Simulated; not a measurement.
With PBEsol (plane waves, PAW), AlBRu in the orthorhombic phase (Cmcm; Al on 4c, B on 4c, Ru on 4c) relaxes to a = 2.854 Å, b = 13.534 Å, c = 3.397 Å. Against the elements it lies at -0.26 eV/atom, with no fitted shifts.

Electronic character: metallic (no gap).

The start of the workflow was typed in or built on a structure type; neither database checked (COD, Materials Project) lists it. Its standing as an ambient phase is unchecked. The PBEsol relaxation kept the symmetry of its start; its stability against distortions is not shown here. No spin polarisation was allowed. The references are the lowest solids computed at this level, not always the standard phases. Scalar-relativistic: spin–orbit coupling is off unless named, which matters more the heavier the elements.

Potentials: the earlier of the program's two PAW sets. The files were generated under PBE; for other functionals the program regenerates the frozen cores, and for LDA and PBEsol the local potential too.
